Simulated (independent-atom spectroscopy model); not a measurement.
Calculated thin-foil intensities (RBEB ionisation, xraylib yields and rates) for an ideal detector. Only a fixed set of main lines is modelled (Kα, Kβ; from Sc Lℓ, Lη, Lα, Lβ1-4,6,15, Lγ1-3; from Gd Mα and Mβ, which are rough), and Siegbahn partners within 80 eV are merged at their weighted mean. Lines under 0.5 % are left out. Conditions: 200 keV beam, spectrum up to 40 keV.

Q: Every element of the compound shows at least one peak. Which elements are present, and in what ratio?

| energy (keV) | relative intensity |
| --- | --- |
| 1.686 | 0.85 |
| 1.922 | 21.6 |
| 1.979 | 100.0 |
| 1.996 | 9.2 |
| 2.052 | 38.7 |
| 2.068 | 1.4 |
| 8.041 | 3.0 |
| 9.167 | 62.7 |
| 9.650 | 0.63 |
| 10.510 | 4.0 |
| 10.525 | 0.74 |
| 10.708 | 23.5 |
| 10.868 | 4.8 |
| 10.919 | 11.4 |
| 12.513 | 4.5 |
| 12.841 | 1.0 |
| 12.924 | 1.3 |
| 14.933 | 12.0 |
| 16.734 | 1.9 |

In this model the signal per atom, relative to the largest, is 0.648 for the peak at 1.922, 1.00 for the peak at 1.979.

A: YIr₃. Assignments: 1.686 Y Lℓ, 1.922 Y Lα1,2, 1.979 Ir Mα1,2, 1.996 Y Lβ1, 2.052 Ir Mβ, 2.068 Y Lβ3,4, 8.041 Ir Lℓ, 9.167 Ir Lα1,2, 9.650 Ir Lη, 10.510 Ir Lβ4, 10.525 Ir Lβ6, 10.708 Ir Lβ1, 10.868 Ir Lβ3, 10.919 Ir Lβ2,15, 12.513 Ir Lγ1, 12.841 Ir Lγ2, 12.924 Ir Lγ3, 14.933 Y Kα1,2, 16.734 Y Kβ1,3. Intensity over signal per atom gives Y 21.6/0.648 ≈ 33, Ir 100.0/1.00 ≈ 100, in the ratio 1 : 3.
